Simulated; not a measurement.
## Property card for Pr

Pr:
```cif
data_Pr4
_chemical_formula_sum 'Pr4'
_space_group_name_H-M_alt 'P 1'
_space_group_IT_number 1
_cell_length_a 3.25635
_cell_length_b 3.25635
_cell_length_c 10.59618
_cell_angle_alpha 90.000
_cell_angle_beta 90.000
_cell_angle_gamma 120.000
loop_
_space_group_symop_operation_xyz
  'x, y, z'
loop_
_atom_site_label
_atom_site_type_symbol
_atom_site_fract_x
_atom_site_fract_y
_atom_site_fract_z
_atom_site_occupancy
Pr1 Pr 0.00000 0.00000 0.00000 1
Pr2 Pr 0.00000 0.00000 0.50000 1
Pr3 Pr 0.33333 0.66667 0.25000 1
Pr4 Pr 0.66667 0.33333 0.75000 1
```
Starting moments (μB, in the order of the atoms Pr Pr Pr Pr): 2.2 2.2 2.2 2.2.

Space group P6_3/mmc (No. 194), dhcp (α-La type); conventional cell a = b = 3.2563 Å, c = 10.5962 Å, α = β = 90.00°, γ = 120.00°.

Method: DFT-PBE+D3(BJ) with PAW potentials. Geometry: relaxed at this level of theory. Other levels are named where they apply.

### Cell and energy

| Quantity | Result |
|---|---|
| Volume per atom | 24.33 Å³ |
| Density | 9.62 g/cm³ |

### Electronic structure

| Quantity | Result |
|---|---|
| Electronic character | metallic (no gap) |
| Density of states at the Fermi level | 6.3 states/eV per atom (mean over ±0.08 eV) |

### Magnetism

| Property | Value |
|---|---|
| Magnetic order | ferromagnetic |
| Net moment | 2.19 μB per atom |

Symmetry was held in the PBE+D3(BJ) relaxation. The final state is ferromagnetic, the only order run, not a proven ground state. The volume lies over 15 % below that of the usual cell of this phase: another minimum, or an error of the functional. The 4f shell is in the valence, and the state reached may lie above the lowest one. No Hubbard U is applied. The pairwise dispersion correction was not fitted to metals. Axis ratios of metals converge slowly with the k-mesh, so a and c are less sure than the volume. Scalar-relativistic: spin–orbit coupling is off unless named, which matters more the heavier the elements.

Potentials: the later of the program's two PAW sets.
